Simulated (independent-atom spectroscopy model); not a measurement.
Model calculation of the refractive index n = 1 − δ + i β from Henke atomic scattering factors, independent atoms; the tables cover 30 eV to 30 keV.

The intended calculation: SrCaMnRuO₆, density 5.133 g/cm³, photon energy 8047.8 eV.

**Question.** This was typed. What does the program do?

```yaml
formula: SrCaMnRuO6
density: -5.133   # g/cm3
photon_energy: 8047.8   # eV
```

**Answer.** It refuses the input: density must be positive. The density has a minus sign. The sound input gives δ = 1.515e-05 and β = 8.194e-07.
